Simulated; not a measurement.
# Two-dimensional BaS, first-principles data

BaS:
```xyz
4
Lattice="5.2561 0.0000 0.0000 -2.6280 4.5519 0.0000 0.0000 0.0000 33.0000" Properties=species:S:1:pos:R:3 pbc="T T F"
Ba     0.0000     3.0346    14.9372
S      2.6280     1.5173    14.9922
S      0.0000     3.0346    18.0078
Ba     2.6280     1.5173    18.0628
```
The layer is periodic in x and y and isolated along z.

Method: plane-wave PAW r²SCAN+D4. Lattice and atoms are relaxed at this level; other levels are named.

**Structure**

```yaml
In-plane lattice: a = 5.256 Å
distance_between_the_outermost_nuclei: 3.13 Å
```

**Electronic structure**

```yaml
band_gap: 3.24 eV (indirect)
valence_band_maximum: at K
conduction_band_minimum: at Γ
Ionisation potential (Kohn–Sham): 4.28 eV
Electron affinity (Kohn–Sham): 1.04 eV
Electron effective mass, in the valley at Γ: 0.58 mₑ
Hole effective mass, in the valley at K: 1.4 mₑ
Electron effective mass with spin–orbit coupling, in the valley at Γ: 0.58 mₑ
Hole effective mass with spin–orbit coupling, in the valley at K: 1.4 mₑ
Gap with spin–orbit coupling: 3.23 eV
```

Space group P-3m1. The layer was typed in or built on a layer type; whether it exists free-standing was not checked. Symmetry was held in the r²SCAN+D4 relaxation; whether a distortion lowers the energy is not shown. Scalar-relativistic: spin–orbit coupling is off unless named, which matters more the heavier the elements.

Potentials: the later of the program's two PAW sets.
